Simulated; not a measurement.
ZnGa₂Se₄:
```
CELL_PARAMETERS angstrom
     -2.81439     2.81439     5.53396
      2.81439    -2.81439     5.53396
      2.81439     2.81439    -5.53396
ATOMIC_POSITIONS crystal
  Zn 0.50000 0.50000 0.00000
  Ga 0.25000 0.75000 0.50000
  Ga 0.00000 0.00000 0.00000
  Se 0.63204 0.12578 0.02327
  Se 0.87422 0.89749 0.50626
  Se 0.10251 0.60876 0.97673
  Se 0.39124 0.36796 0.49374
```

Relaxed with PBE. Special points in fractions of this cell's reciprocal vectors: Γ (0.000, 0.000, 0.000); X (0.000, 0.000, 0.500); P (0.250, 0.250, 0.250); N (0.000, 0.500, 0.000); M (0.500, 0.500, -0.500); S (0.315, 0.685, -0.315); S0 (-0.315, 0.315, 0.315); R (-0.129, 0.129, 0.500); G (0.500, 0.500, -0.129).

Question: List the band energies nearest the valence-band maximum at these points for the unnamed program at the PBE level (PAW).

Answer: In eV from the valence-band maximum; about four levels below and three above (degenerate sets whole), none deeper than 8.9 eV; points with the same levels are listed once.

```csv
k,below,above
Γ,-1.81 -1.81 -0.04 0.00 0.00,1.39 2.83 2.93
X,-1.01 -0.53 -0.53 -0.34,1.92 2.29 3.67
P,-0.97 -0.96 -0.52 -0.46,2.50 2.54 3.18
N,-1.60 -1.21 -0.99 -0.47,3.13 3.49 4.26
M,-1.39 -1.39 -0.79 -0.79,2.38 2.43 2.90 2.90
S,-1.54 -1.38 -0.71 -0.46,2.76 3.36 3.61
R,-1.08 -0.72 -0.60 -0.51,2.22 2.57 4.07
```

Space group I-4. The first step of the workflow began from a Materials Project structure, measured or hypothetical; the Crystallography Open Database copy checked does not list it. Whether it is the stable phase at ambient conditions was not checked. Symmetry was held in the PBE relaxation; whether a distortion lowers the energy is not shown. Spin–orbit coupling is left out wherever it is not named.

Potentials: the later of the program's two PAW sets.
